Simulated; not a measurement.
BiGaSe3:
```xyz
5
Lattice="3.9991 0.0000 0.0000 -1.9995 3.4633 0.0000 0.0000 0.0000 40.0000" Properties=species:S:1:pos:R:3 pbc="T T F"
Se     1.9995     1.1544    16.5570
Ga     0.0000     0.0000    17.5837
Se     0.0000     0.0000    19.8977
Bi     0.0000     2.3089    21.8120
Se     1.9995     1.1544    23.4430
```
Free-standing layer in the xy plane with vacuum along z and no interaction between images.

Relaxed with r²SCAN+D4. Special points in fractions of this cell's reciprocal vectors: Γ (0.000, 0.000, 0.000); M (0.500, 0.000, 0.000); K (0.333, 0.333, 0.000).

List the band energies nearest the valence-band maximum at these points for plane-wave PAW r²SCAN+D4 with spin–orbit coupling.

In eV from the valence-band maximum; about four levels below and three above (degenerate sets whole), none deeper than 8.9 eV; points with the same levels are listed once.

| k | below | above |
|---|---|---|
| Γ | -0.48 -0.48 -0.31 -0.31 | 0.64 0.64 1.41 1.41 |
| M | -1.02 -1.02 -0.73 -0.73 | 1.33 1.33 2.25 2.25 |
| K | -1.29 -1.21 -0.45 -0.44 | 1.68 2.10 2.85 |

Space group P3m1 (polar In2Se3 (zinc-blende-like, planes Se-Ga-Se-Bi-Se)-type). The layer was typed in or built on a layer type; whether it exists free-standing was not checked. The r²SCAN+D4 relaxation kept the symmetry of its start; whether a distortion lowers the energy is not shown.

Potentials: the later of the program's two PAW sets.
